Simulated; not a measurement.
GaIr:
Space group P4/mmm (No. 123); a = b = 2.9787 Å, c = 3.1247 Å, α = β = γ = 90.00°

```tsv
atom	site	symmetry	x	y	z
Ga	1d	4/mmm	0.5000	0.5000	0.5000
Ir	1a	4/mmm	0.0000	0.0000	0.0000
```

Relaxed with r²SCAN.

**Question.** Which orbitals make up the states near the Fermi level at the r²SCAN level (PAW)?

**Answer.** Within 0.5 eV of the Fermi level: Ir 5d 66 %, Ga 4p 16 %, Ga 4s 10 %. Projections are on Löwdin-orthogonalised atomic valence shells; empty p or d shells of many metals are not among them.

**Question.** Tabulate the density of states.

**Answer.** States/eV per cell of 2 atoms, in 0.25 eV bins, energy from the Fermi level. Occupied states go on below the table, down to about -13.2 eV.

```
E (eV)  total  Ir 5d  Ga 4p  Ga 4s
------  -----  -----  -----  -----
-7.85    0.42   0.17   0.10   0.12
-7.60    0.34   0.14   0.10   0.08
-7.35    0.32   0.12   0.11   0.06
-7.10    0.33   0.11   0.12   0.05
-6.85    0.38   0.14   0.14   0.05
-6.60    0.64   0.30   0.22   0.05
-6.35    0.95   0.48   0.32   0.06
-6.10    1.46   0.77   0.49   0.06
-5.85    1.64   0.92   0.52   0.07
-5.60    1.21   0.73   0.35   0.06
-5.35    1.11   0.73   0.27   0.05
-5.10    1.81   1.46   0.26   0.04
-4.85    1.92   1.60   0.28   0.01
-4.60    2.10   1.69   0.37   0.00
-4.35    1.08   0.78   0.27   0.00
-4.10    1.00   0.73   0.25   0.00
-3.85    2.02   1.58   0.37   0.01
-3.60    2.46   2.05   0.31   0.01
-3.35    1.81   1.53   0.18   0.02
-3.10    1.94   1.66   0.19   0.02
-2.85    2.12   1.81   0.21   0.01
-2.60    2.38   2.08   0.19   0.01
-2.35    2.41   2.16   0.15   0.01
-2.10    2.43   2.18   0.16   0.01
-1.85    1.87   1.66   0.14   0.01
-1.60    1.58   1.40   0.12   0.01
-1.35    0.77   0.62   0.10   0.01
-1.10    0.44   0.30   0.09   0.02
-0.85    0.37   0.23   0.07   0.03
-0.60    0.31   0.19   0.06   0.03
-0.35    0.29   0.18   0.05   0.03
-0.10    0.70   0.50   0.09   0.06
0.15     0.69   0.45   0.11   0.08
0.40     0.64   0.41   0.12   0.07
0.65     1.22   0.82   0.24   0.08
0.90     1.29   0.78   0.30   0.11
1.15     0.99   0.48   0.27   0.14
1.40     0.72   0.31   0.22   0.12
1.65     0.63   0.23   0.21   0.12
1.90     0.59   0.19   0.21   0.12
2.15     0.55   0.16   0.20   0.13
2.40     0.51   0.13   0.19   0.13
2.65     0.49   0.12   0.18   0.14
2.90     0.50   0.11   0.16   0.15
3.15     0.87   0.20   0.18   0.26
3.40     0.91   0.20   0.20   0.28
3.65     0.87   0.19   0.22   0.26
3.90     0.88   0.17   0.26   0.23
4.15     0.76   0.13   0.24   0.19
4.40     0.68   0.11   0.22   0.15
4.65     0.68   0.10   0.24   0.13
```

The cell is a constructed one: a structure type filled with these elements; the Crystallography Open Database files this formula in space group No. 221, but the cells were not matched. Its standing as an ambient phase is unchecked. The cell is a CsCl-type cell (Pm-3m) stretched along c. The stress nearly vanishes at this shape, so the stretch is not left over from an unfinished relaxation. Symmetry was held in the r²SCAN relaxation; whether a distortion lowers the energy is not shown. The run is not spin-polarised. Axis ratios of metals converge slowly with the k-mesh, so a and c are less sure than the volume. Spin–orbit coupling is left out wherever it is not named.

Potentials: the earlier of the program's two PAW sets. The files were generated under PBE; for other functionals the program regenerates the frozen cores, and for LDA and PBEsol the local potential too.
